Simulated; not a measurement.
Ba (bcc (W type)), relaxed and computed with several functionals (plane waves, PAW).

| functional | a (Å) |
|---|---|
| PBE+D3(BJ) | 4.919 |
| r²SCAN | 5.071 |
| r²SCAN+D4 | 5.050 |
| PBEsol | 4.877 |
| LDA | [?] |

Q: Fill in the missing entries.

A: 
- LDA, a (Å): 4.751

Relaxed far from the usual cell of the phase: Ba, bcc (W type) with LDA. All cells were relaxed under the symmetry of their starts (and spin orders); stability against distortions was not tested throughout. Spin–orbit coupling is left out wherever it is not named.

Potentials: the earlier of the program's two PAW sets. The files were generated under PBE; for other functionals the program regenerates the frozen cores, and for LDA and PBEsol the local potential too.

The program is a plane-wave DFT code.
